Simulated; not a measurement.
# HfGa: settings compared

Launch command:

```bash
dft run input.yaml --threads 1 --pin off --max-ram 2560MiB --backend cpu --events-out ev --progress --plain --runs-dir out
```

The input file (plane waves):

```yaml
crystal:
  lattice:
    - [-3.175453, 3.175453, 3.858264]
    - [3.175453, -3.175453, 3.858264]
    - [3.175453, 3.175453, -3.858264]
  atoms:
    - { symbol: Hf, position: [0.19, 0.19, 0.0] }
    - { symbol: Hf, position: [0.81, 0.81, 0.0] }
    - { symbol: Hf, position: [0.75, 0.25, 0.5] }
    - { symbol: Hf, position: [0.25, 0.75, 0.5] }
    - { symbol: Ga, position: [0.3, 0.3, 0.6] }
    - { symbol: Ga, position: [0.3, 0.7, 0.0] }
    - { symbol: Ga, position: [0.7, 0.7, 0.4] }
    - { symbol: Ga, position: [0.7, 0.3, 0.0] }
  symmetry: { tolerance: 0.0003 }
kpoints:
  mp_grid: { grid: [4, 4, 4], shift: [0, 0, 0] }
magnetization:
  spin_polarized: false
scf:
  occupations: { method: fermi_dirac, width: 0.0151 }
hamiltonian:
  pseudopotentials: { kind: paw }
  xc: pbe
basis:
  ecutwfc: 420
output:
  forces: true
  stress: true
  eigenvalues: true
relax:
  max_steps: 40
  cell: {}
```

Origin of the cell: a known structure type with other elements, at an estimated volume, so it need not be a known compound.

Output of this run (shortened):

```
SCF iter   1: F=—  HF=-78020.041938 eV  Δρ=4.32e-3  dr2=2.89e-2  defer=19
SCF iter   2: F=—  HF=-78020.038681 eV  Δρ=2.43e-3  dr2=8.75e-3  defer=99
SCF iter   3: F=—  HF=-78020.037583 eV  Δρ=4.63e-4  dr2=2.65e-4  defer=99
SCF iter   4: F=—  HF=-78020.037339 eV  Δρ=2.17e-4  dr2=6.96e-5  defer=99
SCF iter   5: F=—  HF=-78020.037341 eV  Δρ=5.79e-5  dr2=4.95e-6  defer=99
SCF iter   6: F=—  HF=-78020.037341 eV  Δρ=2.85e-5  dr2=8.53e-7  defer=99
SCF iter   7: F=-78020.037340 eV  HF=-78020.037340 eV  Δρ=7.74e-6  dr2=7.37e-8
relax step   1: F+E_penalty+E_count = -78020.037340 eV  Δ(F+E_penalty+E_count) = +0.000e0 eV  max|allowed force component| = 8.417e-1 eV/Å  Δτ_max = 0.0000 Å  P = -4.687 GPa  Ω = 155.619 Å³ […]
relax step   2: F+E_penalty+E_count = -78020.412324 eV  Δ(F+E_penalty+E_count) = -3.750e-1 eV  max|allowed force component| = 2.588e-1 eV/Å  Δτ_max = 0.1563 Å  P = +7.966 GPa  Ω = 138.553 Å³ […]
relax step   3: F+E_penalty+E_count = -78020.636421 eV  Δ(F+E_penalty+E_count) = -2.241e-1 eV  max|allowed force component| = 3.861e-1 eV/Å  Δτ_max = 0.0707 Å  P = -0.219 GPa  Ω = 147.697 Å³ […]
relax step   4: F+E_penalty+E_count = -78020.656005 eV  Δ(F+E_penalty+E_count) = -1.958e-2 eV  max|allowed force component| = 8.994e-2 eV/Å  Δτ_max = 0.0180 Å  P = -0.010 GPa  Ω = 147.423 Å³ […]
relax step   5: F+E_penalty+E_count = -78020.658406 eV  Δ(F+E_penalty+E_count) = -2.401e-3 eV  max|allowed force component| = 1.199e-2 eV/Å  Δτ_max = 0.0152 Å  P = -0.088 GPa  Ω = 147.557 Å³ […]
relax step   6: F+E_penalty+E_count = -78020.658795 eV  Δ(F+E_penalty+E_count) = -3.888e-4 eV  max|allowed force component| = 8.913e-3 eV/Å  Δτ_max = 0.0004 Å  P = +0.017 GPa  Ω = 147.407 Å³ […]
relax step   7: F+E_penalty+E_count = -78020.656173 eV  Δ(F+E_penalty+E_count) = +2.622e-3 eV  max|allowed force component| = 8.751e-3 eV/Å  Δτ_max = 0.0000 Å  P = +0.011 GPa  Ω = 147.407 Å³  stress off target by 4.45e-2 GPa […]
SCF 7 converged in 7 iterations: F = -78020.656173 eV  dr2 = 4.48e-12
basis re-selected at this cell: Δ(F+E_penalty+E_count) = +2.622e-3 eV, ΔP = -0.005 GPa vs the last step (what re-selecting the basis moved, of the pressure what is left beyond the Pulay corre […]
SCF converged after 7 iterations
Free energy (F): -78020.656173 eV
Harris-Foulkes:  -78020.656173 eV  (|F-HF|=2.91e-11)
Internal energy: -78020.650555 eV  (E = F + TS)
E sigma→0 (E₀):  -78020.653364 eV
Entropy (-TS):   -0.005618 eV (-0.702 meV/atom)
Fermi energy:    17.223577 eV
--- Per-component energies (eV) ---
  E_band       = 121.025659
  E_kinetic    = 2163.534736
  E_local      = -27273.721299  (includes V_loc(G=0)·N_el)
  E_nonlocal   = -3288.069095
  E_hartree    = 12878.112137
  E_xc         = -1480.648368
  E_vxc        = -1302.546760  (∫ρ·V_xc dr)
  E_paw        = -35655.079539  (= ΣΔE_a)
  E_vpaw       = 4065.604462  (= ΣTr[D̂ρ^β])
  E_aug_tail   = -0.000437  (compensation charges beyond the density's cutoff)
  E_ewald      = -25364.778690
  E_smearing   = -0.005618  (= −TS)
  Σ components = -78020.656173   (vs F -78020.656173, Δ=0.00e0)
--- Forces (eV/Å), atoms counted from 1 ---
  atom   1  Hf     0.000000     0.000000     0.008751
  atom   2  Hf     0.000000     0.000000    -0.008751
  atom   3  Hf     0.000000     0.000000     0.000000
  atom   4  Hf     0.000000     0.000000     0.000000
  atom   5  Ga     0.002023     0.002023     0.000000
  atom   6  Ga    -0.002023     0.002023    -0.000000
  atom   7  Ga    -0.002023    -0.002023     0.000000
  atom   8  Ga     0.002023    -0.002023    -0.000000
  max |Σ_I F_I| component: 1.52e-17 eV/Å
--- Stress (GPa, compression-positive) ---
        0.039429       0.000000       0.000000
        0.000000       0.039429      -0.000000
        0.000000       0.000000      -0.044495
  P = ⅓ Tr σ = 0.0115 GPa (0.115 kbar)
--- Relaxed structure (6 steps of the walk, 6 accepted, 1 SCFs on fresh bases) ---
  F+E_penalty+E_count = -78020.656173 eV   max|allowed force component| = 8.751e-3 eV/Å   (the final SCF, on the basis selected at the relaxed cell)
  cell:  # Å, volume = 147.4067 Å³
    - [-3.055047, 3.055047, 3.948403]
    - [3.055047, -3.055047, 3.948403]
    - [3.055047, 3.055047, -3.948403]
  atoms:
    - { symbol: Hf, position: [0.213225, 0.213225, 0.0] }
    - { symbol: Hf, position: [0.786775, 0.786775, 0.0] }
    - { symbol: Hf, position: [0.75, 0.25, 0.5] }
    - { symbol: Hf, position: [0.25, 0.75, 0.5] }
    - { symbol: Ga, position: [0.277268, 0.277268, 0.554536] }
    - { symbol: Ga, position: [0.277268, 0.722732, 0.0] }
    - { symbol: Ga, position: [0.722732, 0.722732, 0.445464] }
    - { symbol: Ga, position: [0.722732, 0.277268, 0.0] }
```

The same input was run again with these changes:

1. `scf.convergence.dr2_threshold` default → 1.0e-06; `basis.xc_grid` default → 3
2. `hamiltonian.dispersion` default → d3bjatm
3. `basis.ecutrho_ratio` default → 6; `scf.mixing.algorithm` default → msr1; `scf.mixing.beta` default → 0.9; `scf.mixing.ndim` default → 16
4. `basis.ecutrho_ratio` default → 8

```csv
run,end,SCF iterations,volume (Å³/atom),max force component (eV/Å),moment (μB),ΔE(σ→0) (meV/atom)
base,converged,49,18.43,0.009,–,0
1,converged,48,18.43,0.009,–,0.00
2,converged,49,17.89,0.008,–,–
3,converged,45,18.43,0.009,–,0.00
4,converged,49,18.43,0.009,–,0.00
```

Energies are compared only where functional, datasets, charge and starting cell are the same.

Caveats of the base run: no moments, though an odd count or open d shells may carry them; no spin-orbit coupling, though heavy elements are present; the k mesh is coarse if the cell is a metal; the relaxation held the start's symmetry, so the end may be a saddle point.

Run 1: the SCF threshold is loose for forces.

The base run ran for 110 s on 1 thread of Arm Neoverse V1 (shared host), peak memory 0.52 GiB, from the program's own first density.
